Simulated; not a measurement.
Is this HfIn4SiO6 stable against decomposition?

Level of theory: DFT PBE, scalar-relativistic, plane waves, PAW. All cells share a 420 eV cutoff and Γ-centred k meshes spaced about 0.3 Å⁻¹ or finer (0.25 for metals, 2π included). No spin polarisation.

Energies over the elements count from the elements' standard structures at the same level (O₂ as a molecule), with no fitted energy shifts.

These are static total energies at zero pressure. Weakly bound directions are ill-defined at this level, which has no dispersion term (HfIn4SiO6 P312). Spin–orbit coupling, which can matter for Hf, is left out.

The competitors are the elements and 14 reference phases of this chemical system (from databases or known types, among them Hf2Si, Hf3Si2, Hf5Si3, HfO2, HfSi, HfSi2, HfSiO4, In2O3), relaxed at the same level; some compounds that the part of the Crystallography Open Database at hand lists (SiO3) aren't among them, so the margin is a lower bound.

The candidate was reached from: a cell proposed by chemical analogy.

```cif
data_structure
_symmetry_space_group_name_H-M 'P312'
_symmetry_Int_Tables_number 149
_cell_length_a 5.2774
_cell_length_b 5.2774
_cell_length_c 10.5590
_cell_angle_alpha 90.000
_cell_angle_beta 90.000
_cell_angle_gamma 120.000
_cell_volume 254.68
loop_
_atom_site_label
_atom_site_type_symbol
_atom_site_symmetry_multiplicity
_atom_site_Wyckoff_symbol
_atom_site_fract_x
_atom_site_fract_y
_atom_site_fract_z
_atom_site_occupancy
Hf1 Hf 1 a 0.00000 0.00000 0.00000 1
In1 In 2 h 0.33333 0.66667 0.30446 1
In2 In 2 i 0.66667 0.33333 0.78919 1
Si1 Si 1 c 0.33333 0.66667 0.00000 1
O1 O 6 l 0.30634 0.37163 0.89972 1
```

The lowest competing mixture at this composition:

```tsv
phase	space group	source	share of atoms	ΔE_f (eV/atom)
In	-	element	0.2222	-0.0017
In2O3	Ia-3 (No. 206)	Materials Project	0.2778	-1.556
HfSiO4	I4_1/amd (No. 141)	COD	0.5000	-3.138
```

The lowest database cell of In (-0.0017) lies slightly below the reference, hence the non-zero entry.

Q: What are the hull's energy here, the candidate's formation energy and its margin?

A: The hull lies at -2.002 eV/atom, the weighted sum of the last column. The candidate has -1.797 eV/atom, which is at least 0.20 eV/atom above it. The candidate matches no cell in the subsets of the Crystallography Open Database and the Materials Project at hand. The margin is far too high for a likely synthesis.
